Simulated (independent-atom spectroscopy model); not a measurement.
## X-ray reflectivity of HfN / GaAs

Calculated: specular X-ray reflectivity by Parratt recursion with Névot-Croce roughness and Henke factors; no beam divergence or background; θ is the grazing angle of incidence, not 2θ. Photon energy 8047.8 eV; layers from the top.

```csv
layer,density (g/cm³),thickness (nm),roughness of its top (nm)
HfN,12.13,7.07,0.67
GaAs,5.32,substrate,0.5
```

(θ (°), log₁₀ R): (0.100, -0.02), (0.150, -0.02), (0.200, -0.03), (0.250, -0.05), (0.300, -0.07), (0.350, -0.18), (0.400, -0.30), (0.450, -0.46), (0.500, -0.67), (0.550, -0.93), (0.600, -1.26), (0.650, -1.67), (0.700, -2.20), (0.750, -2.78), (0.800, -2.85), (0.850, -2.61), (0.900, -2.48), (0.950, -2.46), (1.000, -2.50), (1.050, -2.62), (1.100, -2.79), (1.150, -3.02), (1.200, -3.35), (1.250, -3.80), (1.300, -4.47), (1.350, -4.68), (1.400, -4.22), (1.450, -3.96), (1.500, -3.85), (1.550, -3.83), (1.600, -3.87), (1.650, -3.98), (1.700, -4.14), (1.750, -4.38), (1.800, -4.71), (1.850, -5.21), (1.900, -6.18), (1.950, -6.47), (2.000, -5.58), (2.050, -5.27), (2.100, -5.14), (2.150, -5.10), (2.200, -5.14), (2.250, -5.24), (2.300, -5.39), (2.350, -5.60), (2.400, -5.89), (2.450, -6.26), (2.500, -6.72), (2.550, -6.92), (2.600, -6.72), (2.650, -6.52), (2.700, -6.42), (2.750, -6.39), (2.800, -6.42), (2.850, -6.51), (2.900, -6.64), (2.950, -6.81), (3.000, -7.03), (3.050, -7.27)

The reflectivity stays below one half from 0.4° on. Away from its ends the grid shows 4 minima deeper than 0.02 in log₁₀ R, and log₁₀ R is -7.3 at 3.05°.
